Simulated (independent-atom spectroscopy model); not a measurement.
**Data sheet for ScCl₃ from an independent-atom model**

Density 2.403 g/cm³ (from a cell in the Crystallography Open Database); formula mass 151 g/mol; mass fractions Sc 29.7 %, Cl 70.3 %.

**X-ray fluorescence.** Calculated with the Sherman equation for a thick sample under monochromatic light: primary fluorescence only, ideal detector. Only a fixed set of main lines is modelled (Kα, Kβ; from Sc Lℓ, Lη, Lα, Lβ1-4,6,15, Lγ1-3; from Gd Mα and Mβ, which are rough), and Siegbahn partners within 80 eV are merged at their weighted mean. Lines under 1 keV or 0.3 % are left out.

Conditions: 15 keV photons, incidence 30°, take-off 60° from the surface.

| energy (keV) | assignment | relative intensity | depth (μm) |
| --- | --- | --- | --- |
| 2.622 | Cl Kα1,2 | 100.0 | 11 |
| 2.816 | Cl Kβ1,3 | 9.5 | 14 |
| 4.089 | Sc Kα1,2 | 83.7 | 6.7 |
| 4.460 | Sc Kβ1,3 | 13.3 | 8.2 |

The depth is the 1/e sampling depth of each line in this geometry.

**Core-loss edges.** Calculated core-loss signals from Born partial cross sections, each subshell integrated from its own tabulated edge; fine structure, white lines and giant resonances are missing. Listed are K, p, d and f edges from 35 to 3200 eV; where a pair is split by more than 0.35 of the window only the lower edge is given, and overlap of windows is ignored.

Conditions: 200 keV beam, collection semi-angle 20 mrad, window 200 eV.

```tsv
edge (eV)	assignment	relative intensity	cross section (b)
200	Cl L2,3	100.0	52200
399	Sc L2,3	10.1	15900
2822	Cl K	0.10	54.4
```

**Photoelectron survey.** Simulated survey. Each area is atoms × Dirac-Hartree-Slater cross section × dipole angular factor (unpolarised light) × TPP-2M mean free path, with flat transmission and tabulated elemental binding energies, so there are no chemical shifts. The TPP-2M gap parameter is set to 0, which shortens the paths if the solid is an insulator. Listed are full shells bound by more than 14 eV, with kinetic energy above 150 eV and area above 1 % of the strongest (a doublet is listed only if both partners pass the cuts on binding and kinetic energy, and then whole if its stronger partner passes 1 %); Auger lines and the 2s levels of N, O and F are left out, and shallow levels are bands in real solids.

Conditions: photon energy 1486.7 eV, 45° between source and analyser.

Peaks as binding energy (eV) (assignment, relative intensity): 18.0 (Cl 3s, 12.0), 28.3 (Sc 3p, 15.5), 51.1 (Sc 3s, 8.8), 200.0 (Cl 2p3/2, 100.0), 202.0 (Cl 2p1/2, 51.2), 270.0 (Cl 2s, 96.3), 398.7 (Sc 2p3/2, 78.5), 403.6 (Sc 2p1/2, 40.4), 498.0 (Sc 2s, 47.2).

**Electron-excited X-ray lines.** Calculated thin-foil intensities (RBEB ionisation, xraylib yields and rates) for an ideal detector. Only a fixed set of main lines is modelled (Kα, Kβ; from Sc Lℓ, Lη, Lα, Lβ1-4,6,15, Lγ1-3; from Gd Mα and Mβ, which are rough), and Siegbahn partners within 80 eV are merged at their weighted mean. Lines under 0.5 % are left out.

Conditions: 300 keV beam, spectrum up to 20 keV.

```
energy (keV)  assignment  relative intensity
       0.348       Sc Lℓ                 3.3
       0.353       Sc Lη                 1.6
       0.396    Sc Lα1,2                 3.6
       0.400      Sc Lβ1                 1.8
       0.468    Sc Lβ3,4                 1.0
       2.622    Cl Kα1,2               100.0
       2.816    Cl Kβ1,3                 8.1
       4.089    Sc Kα1,2                36.0
       4.460    Sc Kβ1,3                 4.6
```
